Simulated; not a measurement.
Space group R3m, hexagonal axes (No. 160); a = 4.490 Å, b = 4.490 Å, c = 11.322 Å, α = 90.00°, β = 90.00°, γ = 120.00°

```csv
atom,site,symmetry,x,y,z
Sn,3a,3m,0.0000,0.0000,0.7614
Te,3a,3m,0.0000,0.0000,0.2386
```

Expand the sites to the full conventional cell.

6 atoms, in fractional coordinates:

```json
[
 {"atom": "Sn", "x": "0.0000", "y": "0.0000", "z": "0.7614"},
 {"atom": "Sn", "x": "0.3333", "y": "0.6667", "z": "0.4281"},
 {"atom": "Sn", "x": "0.6667", "y": "0.3333", "z": "0.0947"},
 {"atom": "Te", "x": "0.0000", "y": "0.0000", "z": "0.2386"},
 {"atom": "Te", "x": "0.3333", "y": "0.6667", "z": "0.9053"},
 {"atom": "Te", "x": "0.6667", "y": "0.3333", "z": "0.5719"}
]
```

Cell and atoms are relaxed ones (r2SCAN, not spin-polarised, no dispersion term). These elements were put into this structure type; it need not be a real phase. (spglib and pymatgen; tolerance 0.01 Å.)
